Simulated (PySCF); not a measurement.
C4H5FO (SMILES FC1=COCC1): values from several kinds of calculation

**Molecular properties.** Dipole moment: 1.56 D (CAM-B3LYP/def2-TZVP, PySCF) [1]. Dipole moment: 1.47 D (PBE/def2-TZVP, PySCF) [2]. Dipole moment: 1.45 D (PBE/def2-TZVP, PySCF) [1]. Dipole moment: 1.56 D (ωB97X/def2-TZVP, PySCF) [2]. Highest occupied level: -7.40 eV (CAM-B3LYP/def2-TZVP, PySCF) [1]. Highest occupied level: -4.78 eV (PBE/def2-TZVP, PySCF) [2]. Highest occupied level: -4.75 eV (PBE/def2-TZVP, PySCF) [1]. Highest occupied level: -8.38 eV (ωB97X/def2-TZVP, PySCF) [2]. Mean static polarisability: 47.9 bohr³ (CAM-B3LYP/def2-TZVP, PySCF) [1]. Mean static polarisability: 50.3 bohr³ (PBE/def2-TZVP, PySCF) [2]. Mean static polarisability: 49.7 bohr³ (PBE/def2-TZVP, PySCF) [1]. Mean static polarisability: 48.4 bohr³ (ωB97X/def2-TZVP, PySCF) [2]. Orbital gap: 9.22 eV (CAM-B3LYP/def2-TZVP, PySCF) [1]. Orbital gap: 4.49 eV (PBE/def2-TZVP, PySCF) [2]. Orbital gap: 4.53 eV (PBE/def2-TZVP, PySCF) [1]. Orbital gap: 11.27 eV (ωB97X/def2-TZVP, PySCF) [2].

[1] gas phase, geometry r2SCAN-D4/def2-SVP. [2] gas phase, geometry PBE-D3(BJ)/def2-SVP. Both geometries have a planar ring (Cs symmetry) and are not energy minima.

Each value carries the errors of the level beside it; levels differ from row to row.
